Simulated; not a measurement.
A generated cell, not matched to a known phase here, of Be₃TeS₂: Immm (No. 71), oI12; a = 3.3505 Å, b = 4.9268 Å, c = 10.4725 Å, α = β = γ = 90.00°; S 4i (0.000, 0.000, 0.169); Te 2c (0.000, 0.000, 0.500); Be 4j (0.000, 0.500, 0.202); Be 2b (0.500, 0.000, 0.000). All values below come from PBEsol (plane waves to 420 eV, PAW, scalar-relativistic). Element references, the lowest calculated here: Be (P6₃/mmc), Te (P3₁21), S (Fddd).

Total energies (eV/atom, σ → 0; comparable only within this code, potentials and settings):

| phase | E (eV/atom) |
|---|---|
| Be3TeS2 (Immm) | -1490.695 |
| Be (P6₃/mmc) | -90.351 |
| Te (P3₁21) | -6901.513 |
| S (Fddd) | -884.892 |
| BeS (F-43m) | -488.722 |

What is the formation energy of this Immm form of Be3TeS2 from the elements?

E_f = -1490.695 − [3 × (-90.351) + 1 × (-6901.513) + 2 × (-884.892)] / 6 = -0.30 eV/atom (-1.8 eV per formula unit).

A lower structure of this composition may exist.

Static energies, no anion corrections, no zero-point energy. Values are rounded to 0.01 eV/atom. Not shown to be the ambient phase of their composition (a lower form may be missing, and a cell relaxed within its start's symmetry can be a saddle point): Be3TeS2 (Immm). Spin-orbit coupling is missing from these energies, which matters for elements this heavy. The compounds carry no spin polarisation.
